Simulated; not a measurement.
All numbers below come from DFT PBE, scalar-relativistic, plane waves, PAW. Settings: cutoff 420 eV, Γ-centred meshes spaced at most about 0.3 Å⁻¹, and about 0.25 Å⁻¹ or finer for metals (2π included), Gaussian smearing. Spin is collinear in cells that carry moments; the others ran without spin or lost their moments.

Temperature and zero-point effects are left out.

Problem. Which of these relaxed structures of MoS3 is the lowest in energy?
A.
(no moments)
```cif
data_structure
_symmetry_space_group_name_H-M 'P4/mmm'
_symmetry_Int_Tables_number 123
_cell_length_a 2.5148
_cell_length_b 2.5148
_cell_length_c 12.8817
_cell_angle_alpha 90.000
_cell_angle_beta 90.000
_cell_angle_gamma 90.000
_cell_volume 81.47
loop_
_atom_site_label
_atom_site_type_symbol
_atom_site_symmetry_multiplicity
_atom_site_Wyckoff_symbol
_atom_site_fract_x
_atom_site_fract_y
_atom_site_fract_z
_atom_site_occupancy
Mo1 Mo 1 a 0.00000 0.00000 0.00000 1
S1 S 2 g 0.00000 0.00000 0.19201 1
S2 S 1 b 0.00000 0.00000 0.50000 1
```

B.
(no moments)
```cif
data_structure
_symmetry_space_group_name_H-M 'P6_3/mmc'
_symmetry_Int_Tables_number 194
_cell_length_a 4.3381
_cell_length_b 4.3381
_cell_length_c 7.7585
_cell_angle_alpha 90.000
_cell_angle_beta 90.000
_cell_angle_gamma 120.000
_cell_volume 126.45
loop_
_atom_site_label
_atom_site_type_symbol
_atom_site_symmetry_multiplicity
_atom_site_Wyckoff_symbol
_atom_site_fract_x
_atom_site_fract_y
_atom_site_fract_z
_atom_site_occupancy
Mo1 Mo 2 c 0.33333 0.66667 0.25000 1
S1 S 2 b 0.00000 0.00000 0.25000 1
S2 S 4 f 0.33333 0.66667 0.58593 1
```

C.
(parallel moments up to 1.3 μB)
```cif
data_structure
_symmetry_space_group_name_H-M 'P4/mbm'
_symmetry_Int_Tables_number 127
_cell_length_a 5.2085
_cell_length_b 5.2085
_cell_length_c 4.8631
_cell_angle_alpha 90.000
_cell_angle_beta 90.000
_cell_angle_gamma 90.000
_cell_volume 131.93
loop_
_atom_site_label
_atom_site_type_symbol
_atom_site_symmetry_multiplicity
_atom_site_Wyckoff_symbol
_atom_site_fract_x
_atom_site_fract_y
_atom_site_fract_z
_atom_site_occupancy
Mo1 Mo 2 c 0.00000 0.50000 0.50000 1
S1 S 4 g 0.85986 0.35986 0.00000 1
S2 S 2 b 0.50000 0.50000 0.50000 1
```

Solution. B. The next of these, C, lies 168 meV/atom higher. Forms: B anti-Na3As type, P6_3/mmc; C P4/mbm; A P4/mmm. Counting S atoms around Mo (those within 1.25 times the shortest such distance or 1.15 times the sum of covalent radii): B has Mo 11; C has Mo 8; A has Mo 2. C holds S–S pairs (shortest 2.06 Å) (bonds between like non-metal atoms; other contacts aren't counted). All come from invented guesses. The lowest form computed isn't among them: it has space group P-62m (No. 189), 29.1 Å³/atom and lies 0.54 eV/atom below the best shown. Even the lowest of the cells shown lies +0.19 eV/atom against the elements.

No dispersion correction is applied, so the spacing and binding between layers, chains or molecules are poorly described (P4/mmm), and this can change margins and order among such cells. Another magnetic order may lie lower. Cells relaxed within their symmetry can be saddle points. Some types were kept out of the candidates beforehand, so the set may lack a known form.
